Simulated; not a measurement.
Sr₄P₂O in space group I4/mmm (No. 139; Sr on 4e, Sr on 4c, P on 4e, O on 2b) under volume change, PBEsol in a plane-wave PAW code, shape and atoms relaxed at each volume.

```
V (Å³/atom)  E − E(relaxed) (meV/atom)  P (GPa)  gap on the k-mesh (eV)
-----------  -------------------------  -------  ----------------------
23.299                            41.7     6.30                    0.93
24.067                            17.5     3.86                    0.99
24.835                             4.1     1.77                    1.05
25.603                             0.0     0.00                    1.10
26.371                             3.7    -1.52                    1.14
27.139                            14.2    -2.81                    1.18
27.907                            30.4    -3.91                    1.21
```

**Question.** What does a third-order Birch–Murnaghan fit give for V₀, B₀ and B′?

**Answer.** V₀ = 25.60 Å³/atom, B₀ = 54.6 GPa, B′ = 4.3.

**Question.** How does the gap respond to pressure near equilibrium?

**Answer.** dE_g/d ln V ≈ 1.6 eV, so dE_g/dP = −(dE_g/d ln V)/B₀ ≈ -28 meV/GPa (for the gap sampled on this mesh).

The workflow started from a Materials Project entry (that database holds measured and hypothetical structures alike); the Crystallography Open Database copy checked does not list it. Whether it is the stable phase at ambient conditions was not checked. The PBEsol relaxation kept the symmetry of its start; its stability against distortions is not shown here. Spin–orbit coupling is left out wherever it is not named.

Potentials: the earlier of the program's two PAW sets. The files were generated under PBE; for other functionals the program regenerates the frozen cores, and for LDA and PBEsol the local potential too.
